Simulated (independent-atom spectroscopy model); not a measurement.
# Ba₂Bi: ion backscattering

Material: Ba₂Bi, density 5.798 g/cm³ (from a DFT-relaxed cell). Calculated for a thin film: kinematic factor at the mean atomic weight, Rutherford cross section in the laboratory frame with L'Ecuyer screening, area = atoms × cross section. Energy loss, isotope splitting and nuclear resonances are left out, resolution is ideal, and atoms about as light as the ion give no peak.

Input settings:

```yaml
task: "rbs"
elements: ["Ba", "Bi"]
counts: [2, 1]
density: 5.798   # g/cm^3
ion: "Li"
ion_energy: 3.0   # MeV
scattering_angle: 165   # deg
```

Conditions: 3 MeV ⁷Li ions, scattering angle 165°.

```
energy (keV)  assignment  relative intensity  kinematic factor  cross section (b/sr)
        2454          Ba                91.5            0.8179                  4.14
        2629          Bi               100.0            0.8763                  9.05
```

Question: How do the shares of the listed intensity compare with the atomic fractions?

Answer: Bi: 52.2 % of the intensity, 33.3 % of the atoms; Ba: 47.8 % of the intensity, 66.7 % of the atoms. The Rutherford cross section grows roughly as Z².
